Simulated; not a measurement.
Cs₂PdCl₄:
Space group P4/mmm (No. 123); a = 7.527 Å, b = 7.527 Å, c = 4.656 Å, α = 90.00°, β = 90.00°, γ = 90.00°

```json
[
 {"atom": "Cs", "site": "2e", "symmetry": "mmm.", "x": "0.0000", "y": "0.5000", "z": "0.5000"},
 {"atom": "Pd", "site": "1a", "symmetry": "4/mmm", "x": "0.0000", "y": "0.0000", "z": "0.0000"},
 {"atom": "Cl", "site": "4j", "symmetry": "m.2m", "x": "0.2183", "y": "0.2183", "z": "0.0000"}
]
```

Relaxed at zero pressure with the unnamed program at the r²SCAN level (PAW).

The volume is lowered by 9 % and shape and atoms relax at that volume. What pressure results, and how do the axes share the change?

1.3 GPa; a -4.1 %, b -4.1 %, c -1.0 %; the energy rises by 13 meV/atom.

The gap sampled on the k-mesh is 2.01 eV before. And after?

1.97 eV.

Give the new structure.


Space group P4/mmm (No. 123); a = 7.2160 Å, b = 7.2160 Å, c = 4.6096 Å, α = 90.00°, β = 90.00°, γ = 90.00°

```csv
atom,site,symmetry,x,y,z
Cs,2e,mmm.,0.0000,0.5000,0.5000
Pd,1a,4/mmm,0.0000,0.0000,0.0000
Cl,4j,m.2m,0.2270,0.2270,0.0000
```

The phase is kept; no other phase was compared at this pressure.

The first step of the workflow began from a Materials Project structure, measured or hypothetical; the Crystallography Open Database files this formula in space group No. 123, but the cells were not matched. Whether it is the stable phase at ambient conditions was not checked. The r²SCAN relaxation kept the symmetry of its start; whether a distortion lowers the energy is not shown. No spin polarisation was allowed. Spin–orbit coupling is left out wherever it is not named.

Potentials: the later of the program's two PAW sets.
